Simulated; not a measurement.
Relaxed OsSi (space group P2_13):

```xyz
16
Lattice="9.4412 0.0000 0.0000 4.7206 4.7206 0.0000 0.0000 0.0000 4.7206" Properties=species:S:1:pos:R:3 pbc="T T T"
Si    10.2139     1.5876     3.1330
Si     5.4933     1.5876     3.1330
Si    11.0288     3.1330     0.7727
Si     6.3082     3.1330     0.7727
Si     3.1330     0.7727     1.5876
Si     7.8536     0.7727     1.5876
Si    13.3891     3.9479     3.9479
Si     8.6685     3.9479     3.9479
Os     4.1293     2.9516     1.7690
Os     8.8499     2.9516     1.7690
Os     2.9516     1.7690     4.1293
Os     7.6722     1.7690     4.1293
Os    11.2102     4.1293     2.9516
Os     6.4896     4.1293     2.9516
Os    10.0325     0.5913     0.5913
Os     5.3119     0.5913     0.5913
```

The atoms are displaced by Q × the pattern below (from a DFPT mode at M = (0.5, 0.5, 0.0), largest move 1; Q in Å), at fixed cell. It is one choice among 2 degenerate patterns. (q is in reciprocal vectors of the primitive cell; the cell shown is doubled to hold the pattern.)

| atom | x | y | z |
|---|---|---|---|
| Si1 | -0.084 | 0.165 | 0.010 |
| Si2 | 0.084 | -0.165 | -0.010 |
| Si3 | 0.084 | -0.165 | 0.010 |
| Si4 | -0.084 | 0.165 | -0.010 |
| Si5 | 0.407 | 0.372 | 0.834 |
| Si6 | -0.407 | -0.372 | -0.834 |
| Si7 | 0.407 | 0.372 | -0.834 |
| Si8 | -0.407 | -0.372 | 0.834 |
| Os9 | -0.056 | -0.040 | 0.093 |
| Os10 | 0.056 | 0.040 | -0.093 |
| Os11 | -0.056 | -0.040 | -0.093 |
| Os12 | 0.056 | 0.040 | 0.093 |
| Os13 | -0.014 | 0.002 | 0.018 |
| Os14 | 0.014 | -0.002 | -0.018 |
| Os15 | 0.014 | -0.002 | 0.018 |
| Os16 | -0.014 | 0.002 | -0.018 |

Method: LDA (plane waves to 420 eV, PAW, scalar-relativistic). k mesh 7×7×7 (Γ-centred), Fermi-Dirac smearing 0.05 eV. Stress and pressure are positive under compression. OsSi is run without spin polarisation. OsSi was relaxed with its symmetry unable to fall. Spin-orbit coupling is left out, though Os is heavy.

```tsv
Q (Å)	−dE/dQ from forces (eV/Å)	P (GPa)
-0.180	7.478	1.44
-0.150	6.224	1.00
-0.120	4.975	0.64
-0.090	3.729	___
-0.060	2.485	___
-0.030	1.242	0.04
0.000	0.000	0.00
0.030	-1.242	0.04
0.060	-2.485	___
0.090	-3.729	___
0.120	-4.975	0.64
0.150	-6.224	1.00
0.180	-7.478	1.44
```

Q: Complete the blanks.

A: 
- -0.090, P (GPa): 0.36
- -0.060, P (GPa): 0.16
- 0.060, P (GPa): 0.16
- 0.090, P (GPa): 0.36

(A displaced cell: forces are minus the slopes of the energy, force constants its curvatures, and phonons follow from these.)
